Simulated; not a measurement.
## Tunnel barriers from complex bands

The current through a thin insulator falls as exp(−2kd), with k the slowest decay constant of states in the gap.

The reference row is MgO. The Fermi level is put at mid-gap. Of the planes computed for each crystal, the one with the slowest decay is listed. Wanted: the thickness for 4 decades of attenuation, and how many decades a 1.5 nm film gains over the reference.

### Data

Levels of theory: plane, in the cell as filed, gap, decay constant k, slowest state: r²SCAN, complex band structure, on cells taken as filed or relaxed beforehand.

Working rules: decades per nm = 2k × 10 Å/ln 10 = 8.686 k; thickness = 4/(decades per nm); extra decades of a 1.5 nm film = 1.5 × (row − reference).

```tsv
crystal	plane, in the cell as filed	gap on the mesh (eV)	k at mid-gap (1/Å)	planes computed	slowest state	decades per nm	thickness (nm)	decades beyond the reference
MgO (rock salt), reference	(111)	5.76	0.362	3	at Γ	3.144	1.27	0.0
SrMgF4 (Cmc2₁, oS24)	(110)	7.52	0.552	1	at Γ	4.795	0.83	2.5
KCdF3 (Pnma, oP20)	(010)	4.11	0.457	1	at Γ	3.970	1.01	1.2
BaZnF4 (Cmc2₁, oS24)	(001)	5.41	0.480	1	at Γ	4.169	0.96	1.5
```

Not checked to be the ambient phase: SrMgF4 (Cmc2₁, oS24); KCdF3 (Pnma, oP20); BaZnF4 (Cmc2₁, oS24). Cells under pressure at the level used (negative: too large): SrMgF4 (Cmc2₁, oS24) −3 GPa. Spin–orbit coupling is left out unless named; no shift is given for SrMgF4 (Cmc2₁, oS24), KCdF3 (Pnma, oP20), BaZnF4 (Cmc2₁, oS24).

### Worked example

Arithmetic for SrMgF4 (Cmc2₁, oS24):

1. decades per nm: 8.686 × 0.552 = 4.795
2. thickness: 4/4.795 = 0.83 nm
3. decades beyond the reference: 1.5 × (4.795 − 3.144) = 2.5

### Result

By decades per nm (highest first): SrMgF4 (Cmc2₁, oS24) (4.795 ± 0.29), BaZnF4 (Cmc2₁, oS24) (4.169 ± 0.25) ≈ KCdF3 (Pnma, oP20) (3.970 ± 0.24), MgO (3.144 ± 0.19). The ± follows from allowances picked for this note (decay constant k 6 %), carried to first order and added in quadrature; ≈ joins neighbours closer than their two ± added in quadrature. On this figure 3 of 3 candidates do clearly better than the reference.

### Caveats

The gaps are the functional's own, as a rule smaller than measured ones, and k shrinks with them; planes not computed could decay more slowly; interface matching and symmetry filtering by the electrodes are not included. Where several phases of a formula are at hand, those over 0.1 eV/atom above the lowest were not drawn (by r²SCAN where it compared them, else by the largest value; a layered or molecular lowest phase counts only with a dispersion term); other phases could lie lower still. Crystals of Pb, Bi, Tl or Hg, those whose gap spin–orbit coupling moves by over 0.3 eV, and those of Te, I or Sb with no such test at hand were not drawn. The rows are a sample and no shortlist: familiar crystals first, some related and some not, whatever their agreement with measurement; tables with many equal figures were not kept. Limits of the draw: gap over 1 eV, no layered crystals, primitive or conventional cells alone; no unfamiliar magnets, and cubic perovskites only if shown or known to be stable. As a rule kept out of such tables: 4f compounds, open-shell compounds run without a Hubbard term, cells found unstable in the tests at hand, cells close to a higher symmetry, and runs set to a pressure or over 12 % in volume from the crystal's fullest run.
